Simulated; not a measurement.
Consider the following.

Zr₃N₄:
```cif
data_N16Zr12
_chemical_formula_sum 'N16 Zr12'
_space_group_name_H-M_alt 'I-43d'
_space_group_IT_number 220
_space_group_name_Hall 'I -4bd 2c 3'
_cell_length_a 6.70261
_cell_length_b 6.70261
_cell_length_c 6.70261
_cell_angle_alpha 90.000
_cell_angle_beta 90.000
_cell_angle_gamma 90.000
loop_
_atom_site_label
_atom_site_type_symbol
_atom_site_symmetry_multiplicity
_atom_site_Wyckoff_symbol
_atom_site_fract_x
_atom_site_fract_y
_atom_site_fract_z
_atom_site_occupancy
N1 N 16 c 0.07088 0.07088 0.07088 1
Zr1 Zr 12 a 0.00000 0.25000 0.37500 1
```
(The calculation used a cell of 14 atoms; values per cell refer to that cell.)

This is the PBEsol-relaxed structure.

Problem. All from PBEsol in a plane-wave PAW code, unless another level is named. Predict the electron effective mass, band 2 of 2 at the edge.

Solution. 0.30 along [100], 0.32 along [110], 0.35 along [111] (mₑ).

Problem. What about the hole effective mass, band 3 of 3 at the edge?

Solution. 0.93 along [111] (mₑ).

Problem. Predict the formation energy from the elements (no fitted shifts).

Solution. -1.67 eV/atom.

The cell was relaxed with PBEsol under the symmetry of its start. No spin polarisation was allowed. The references are the lowest solids computed at this level, not always the standard phases (solids in place of the gases). Scalar-relativistic: spin–orbit coupling is off unless named, which matters more the heavier the elements.

Potentials: the later of the program's two PAW sets.

Edges and masses are those of Kohn–Sham bands, whose gap is no quasiparticle gap.
